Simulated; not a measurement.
CsLiWO$_{4}$:
```
CsLiWO4
1.0
   -2.95008     2.95008     4.07989
    2.95008    -2.95008     4.07989
    2.95008     2.95008    -4.07989
Cs Li W O
1 1 1 4
Direct
  0.00000   0.00000   0.00000
  0.75000   0.25000   0.50000
  0.50000   0.50000   0.00000
  0.60931   0.44872   0.30965
  0.55128   0.86093   0.16059
  0.13907   0.29966   0.69035
  0.70034   0.39069   0.83941
```

Relaxed with PBEsol.

Problem. Give charges and volumes of the independent atoms from Bader basins, plane-wave PAW PBEsol.

Solution. 

```tsv
atom	Bader charge (e)	Bader volume (Å³)
Cs1	+0.88	36.5
Li2	+0.89	3.0
W3	+2.76	13.0
O4	-1.13	19.5
```

The basins of the seven atoms add up to less than the cell volume of 142.0 Å³: part of the cell is assigned to no atom. Space group I-4. The first step of the workflow began from a Materials Project structure, measured or hypothetical; the Crystallography Open Database copy checked does not list it. Its standing as an ambient phase is unchecked. The cell was relaxed with PBEsol under the symmetry of its start; whether a distortion lowers the energy is not shown. The run is not spin-polarised. No Hubbard U is applied. Scalar-relativistic: spin–orbit coupling is off unless named, which matters more the heavier the elements.

Potentials: the later of the program's two PAW sets.
